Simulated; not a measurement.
A run. Input:

Input:
```yaml
crystal:
  lattice:
    - [0.0, 3.235, 3.235]
    - [3.235, 0.0, 3.235]
    - [3.235, 3.235, 0.0]
  atoms:
    - { symbol: Sr, position: [0.0, 0.0, 0.0] }
    - { symbol: Te, position: [0.5, 0.5, 0.5] }
kpoints:
  mp_grid: { grid: [7, 7, 7] }
basis: { xc_grid: 2 }
hamiltonian:
  xc: lda
  pseudopotentials: { kind: paw }
scf:
  occupations: { method: gaussian, width: 0.05 }
relax:
  f_tol: 0.02
  max_steps: 150
  cell: {}
output: { eigenvalues: true }
```

Output (shortened):

```
Pseudopotential: Sr, paw, valence charge 10
Pseudopotential: Te, paw, valence charge 16
Functional definition: SPW92
Crystal: 2 atoms, lattice volume = 67.710 Å³
Basis set: ecut = 420 eV, 1363 PW (Γ), exchange–correlation on 64×64×64 points (8 copies of the dense FFT grid, shifted against one another)
Bands: 17, of which v1, the nominal top of the filled ones, is band 13 counted from 1 (12 counted from 0)
Symmetry: 48 space group operations
Space group: Fm-3m (ITA 225), of the structure as read, at distance tolerance 4.1e-5 Å
k-points: 20 of 343
SCF iter   1: F=—  HF=-10275.079521 eV  |F-HF|=—  |Δ(HF+E_count)|=         —  Δρ=4.32e-3  dr2=4.46e-3  ethr=1.77e-3  ⟨swp⟩=8.8  Hψ=2175  notcnv=0
preconditioner: auto → none
SCF iter   2: F=—  HF=-10275.079123 eV  |F-HF|=—  |Δ(HF+E_count)|=   3.99e-4  Δρ=1.99e-3  dr2=9.51e-4  ethr=1.71e-5  ⟨swp⟩=2.8  Hψ=781  notcnv=0
SCF iter   3: F=—  HF=-10275.079105 eV  |F-HF|=—  |Δ(HF+E_count)|=   1.76e-5  Δρ=1.70e-4  dr2=1.32e-5  ethr=3.66e-6  ⟨swp⟩=1.9  Hψ=506  notcnv=0
SCF iter   4: F=—  HF=-10275.079098 eV  |F-HF|=—  |Δ(HF+E_count)|=   6.88e-6  Δρ=1.99e-5  dr2=2.41e-7  ethr=5.09e-8  ⟨swp⟩=2.0  Hψ=427  notcnv=0
iter 5 did not close the SCF: its close was put off for the readings that it lacked (scf_convergence_deferred on its scf_iter line)
SCF iter   5: F=-10275.079098 eV  HF=-10275.079098 eV  |F-HF|=7.04e-8  |Δ(HF+E_count)|=   5.03e-8  Δρ=8.33e-6  dr2=7.68e-8  ethr=9.27e-10  ⟨swp⟩=2.2  Hψ=617  notcnv=0
SCF iter   6: F=-10275.079098 eV  HF=-10275.079098 eV  |F-HF|=1.39e-9  |Δ(HF+E_count)|=   2.76e-8  Δρ=1.96e-6  dr2=2.03e-9  ethr=2.95e-10  ⟨swp⟩=4.0  Hψ=1650  notcnv=0
SCF 1 converged in 6 iterations: F = -10275.079098 eV  dr2 = 2.03e-9
relax step   1: F+E_penalty+E_count = -10275.07909814 eV  Δ(F+E_penalty+E_count) = +0.000e0 eV  max|allowed force component| = 0.0 eV/Å  Δτ_max = 0.0000 Å  P = +1.075 GPa  Ω = 67.710 Å³  (6 SCF iters, dr2 threshold 1.00e-7 eV, accepted)
Crystal: 2 atoms, lattice volume = 69.912 Å³
iter 1 solved again at ethr=6.91e-6 eV; its pass at ethr=3.10e-3 eV (dr2=1.80e-3 eV) is discarded
SCF iter   1: F=—  HF=-10275.085105 eV  |F-HF|=—  |Δ(HF+E_count)|=         —  Δρ=1.03e-3  dr2=1.86e-3  ethr=6.91e-6  ⟨swp⟩=1.6  Hψ=2273  notcnv=0
preconditioner: auto → none
SCF iter   2: F=—  HF=-10275.084403 eV  |F-HF|=—  |Δ(HF+E_count)|=   7.02e-4  Δρ=4.10e-4  dr2=1.52e-4  ethr=6.91e-6  ⟨swp⟩=2.7  Hψ=586  notcnv=0
SCF iter   3: F=—  HF=-10275.084368 eV  |F-HF|=—  |Δ(HF+E_count)|=   3.49e-5  Δρ=1.91e-4  dr2=2.71e-5  ethr=5.86e-7  ⟨swp⟩=2.2  Hψ=474  notcnv=0
SCF iter   4: F=—  HF=-10275.084364 eV  |F-HF|=—  |Δ(HF+E_count)|=   4.62e-6  Δρ=3.24e-5  dr2=1.02e-6  ethr=1.04e-7  ⟨swp⟩=1.4  Hψ=393  notcnv=0
SCF iter   5: F=-10275.084364 eV  HF=-10275.084364 eV  |F-HF|=6.60e-10  |Δ(HF+E_count)|=   2.42e-7  Δρ=7.80e-6  dr2=2.20e-8  ethr=7.69e-10  ⟨swp⟩=8.1  Hψ=1852  notcnv=0
SCF 2 converged in 5 iterations: F = -10275.084364 eV  dr2 = 2.20e-8
relax step   2: F+E_penalty+E_count = -10275.08436354 eV  Δ(F+E_penalty+E_count) = -5.265e-3 eV  max|allowed force component| = 0.0 eV/Å  Δτ_max = 0.0000 Å  P = -0.237 GPa  Ω = 69.912 Å³  energy of the carried Pulay correction = -2.404e-4 eV  (5 SCF iters, …
Crystal: 2 atoms, lattice volume = 69.503 Å³
iter 1 solved again at ethr=2.64e-7 eV; its pass at ethr=3.10e-3 eV (dr2=6.88e-5 eV) is discarded
SCF iter   1: F=—  HF=-10275.084748 eV  |F-HF|=—  |Δ(HF+E_count)|=         —  Δρ=1.87e-4  dr2=6.12e-5  ethr=2.64e-7  ⟨swp⟩=2.1  Hψ=2211  notcnv=0
preconditioner: auto → none
SCF iter   2: F=—  HF=-10275.084725 eV  |F-HF|=—  |Δ(HF+E_count)|=   2.34e-5  Δρ=7.27e-5  dr2=4.83e-6  ethr=2.36e-7  ⟨swp⟩=2.7  Hψ=567  notcnv=0
SCF iter   3: F=—  HF=-10275.084724 eV  |F-HF|=—  |Δ(HF+E_count)|=   1.18e-6  Δρ=3.37e-5  dr2=8.42e-7  ethr=1.86e-8  ⟨swp⟩=2.1  Hψ=449  notcnv=0
SCF iter   4: F=-10275.084724 eV  HF=-10275.084724 eV  |F-HF|=1.39e-8  |Δ(HF+E_count)|=   1.62e-7  Δρ=5.49e-6  dr2=2.94e-8  ethr=5.41e-10  ⟨swp⟩=5.0  Hψ=1706  notcnv=0
SCF 3 converged in 4 iterations: F = -10275.084724 eV  dr2 = 2.94e-8
relax step   3: F+E_penalty+E_count = -10275.08472360 eV  Δ(F+E_penalty+E_count) = -3.601e-4 eV  max|allowed force component| = 0.0 eV/Å  Δτ_max = 0.0000 Å  P = -0.010 GPa  Ω = 69.503 Å³  energy of the carried Pulay correction = -1.968e-4 eV  (4 SCF iters, …
Crystal: 2 atoms, lattice volume = 69.503 Å³
iter 1 solved again at ethr=3.78e-7 eV; its pass at ethr=3.10e-3 eV (dr2=9.84e-5 eV) is discarded
SCF iter   1: F=—  HF=-10275.084902 eV  |F-HF|=—  |Δ(HF+E_count)|=         —  Δρ=1.74e-4  dr2=4.97e-7  ethr=3.78e-7  ⟨swp⟩=4.5  Hψ=3320  notcnv=0
preconditioner: auto → none
SCF iter   2: F=—  HF=-10275.084917 eV  |F-HF|=—  |Δ(HF+E_count)|=   1.55e-5  Δρ=8.71e-5  dr2=1.21e-7  ethr=1.91e-9  ⟨swp⟩=2.2  Hψ=529  notcnv=0
SCF iter   3: F=—  HF=-10275.084924 eV  |F-HF|=—  |Δ(HF+E_count)|=   6.35e-6  Δρ=3.56e-6  dr2=1.03e-9  ethr=4.66e-10  ⟨swp⟩=1.1  Hψ=341  notcnv=0
SCF iter   4: F=—  HF=-10275.084924 eV  |F-HF|=—  |Δ(HF+E_count)|=   9.70e-9  Δρ=4.65e-7  dr2=1.20e-10  ethr=3.97e-12  ⟨swp⟩=2.4  Hψ=609  notcnv=0
SCF iter   5: F=-10275.084924 eV  HF=-10275.084924 eV  |F-HF|=3.64e-12  |Δ(HF+E_count)|=  7.64e-11  Δρ=9.38e-8  dr2=1.03e-12  ethr=1.00e-12  ⟨swp⟩=9.4  Hψ=2022  notcnv=0
SCF 4 converged in 5 iterations: F = -10275.084924 eV  dr2 = 1.03e-12
relax step   4: F+E_penalty+E_count = -10275.08492352 eV  Δ(F+E_penalty+E_count) = -1.999e-4 eV  max|allowed force component| = 0.0 eV/Å  Δτ_max = 0.0000 Å  P = -0.010 GPa  Ω = 69.503 Å³  stress off target by 9.96e-3 GPa  SCF on the basis re-selected at this …
basis re-selected at this cell: Δ(F+E_penalty+E_count) = -1.999e-4 eV, ΔP = +0.000 GPa vs the last step
the relaxation is at rest under the 48 symmetry operations that the run kept from its start: a minimum is not shown …
SCF converged after 5 iterations
Stability not checked: this state was not tested for a lower state beside it, because too few of the mixer's solves of this state at the end of the SCF gave a …
Free energy (F): -10275.084924 eV
Harris-Foulkes:  -10275.084924 eV  (|F-HF|=3.64e-12)
Internal energy: -10275.084924 eV  (E = F + TS)
E sigma→0 (E₀):  -10275.084924 eV
Fermi energy:    7.882942 eV
--- Per-component energies (eV) ---
  E_band       = -362.003837
  E_kinetic    = 428.854385
  E_local      = -2036.888679  (includes V_loc(G=0)·N_el)
  E_nonlocal   = -98.131050
  E_hartree    = 1019.791023
  E_xc         = -296.531913
  E_vxc        = -268.148625  (∫ρ·V_xc dr)
  E_paw        = -7107.901385  (= ΣΔE_a)
  E_vpaw       = -427.271779  (= ΣTr[D̂ρ^β])
  E_aug_tail   = -0.000162  (compensation charges beyond the density's cutoff)
  E_ewald      = -2185.249938
  E_core_change = 0.972797  (= ΣΔE_core)
  E_smearing   =  0.000000  (= −TS)
  E_closure    =  0.000000  (closes the sum)
  Σ components = -10275.084924   (vs F -10275.084924, Δ=0.00e0)
  [band-id]    e_kinetic+e_local+e_nonlocal+2·e_hartree+e_vxc+e_vpaw+e_augmentation_tail = -362.003866   (vs E_band -362.003837, Δ=-2.92e-5)
--- Forces (eV/Å), atoms counted from 1 ---
  atom   1  Sr     0.00000000     0.00000000     0.00000000
  atom   2  Te     0.00000000     0.00000000     0.00000000
  max |Σ_I F_I| component: 0.0 eV/Å
--- Stress (GPa, compression-positive) ---
       -0.009965       0.000000       0.000000
        0.000000      -0.009965       0.000000
        0.000000       0.000000      -0.009965
  P = ⅓ Tr σ = -0.0100 GPa (-0.100 kbar)
--- Band table (eV; the first three rows and the last of 20) ---
  k-point 0: bands = ["-28.0135", "-28.0135", "-27.9999", "-27.9999", "-27.9999", "-27.2567", "-9.2935", "-9.2935", "-9.2935", "-3.1364", "7.1347", "7.1347", "7.1347", "10.0325", "10.2537", "10.2537", "10.2537"]
  k-point 1: bands = ["-28.0135", "-28.0135", "-27.9999", "-27.9998", "-27.9998", "-27.2555", "-9.3293", "-9.2946", "-9.2946", "-3.0039", "6.2254", "6.8074", "6.8074", "10.1735", "10.5408", "10.5408", "11.1758"]
  k-point 2: bands = ["-28.0136", "-28.0136", "-27.9998", "-27.9996", "-27.9996", "-27.2528", "-9.4067", "-9.2970", "-9.2970", "-2.6882", "4.9405", "6.2659", "6.2659", "10.3224", "11.2554", "11.2554", "12.7562"]
  k-point 19: bands = ["-28.0184", "-28.0134", "-27.9997", "-27.9995", "-27.9991", "-27.2430", "-9.3872", "-9.3810", "-9.3351", "-2.4949", "5.1527", "5.3613", "5.8163", "10.4844", "11.5164", "11.9255", "13.0521"]
--- Relaxed structure (3 steps of the walk, 3 accepted, 1 SCFs on fresh bases) ---
  F+E_penalty+E_count = -10275.08492352 eV   max|allowed force component| = 0.0 eV/Å   (the final SCF, on the basis selected at the relaxed cell)
  cell:  # Å, volume = 69.5035 Å³
    - [0.0, 3.263313648137599, 3.263313648137599]
    - [3.263313648137599, 0.0, 3.263313648137599]
    - [3.263313648137599, 3.263313648137599, 0.0]
  atoms:
    - { symbol: Sr, position: [0.0, 0.0, 0.0] }
    - { symbol: Te, position: [0.5, 0.5, 0.5] }
```

Cost: roughly 4 core-seconds on shared cores.

The cell was relaxed with LDA under the symmetry of its start. Spin–orbit coupling is left out wherever it is not named.

Potentials: the later of the program's two PAW sets.

The program is a plane-wave DFT code.
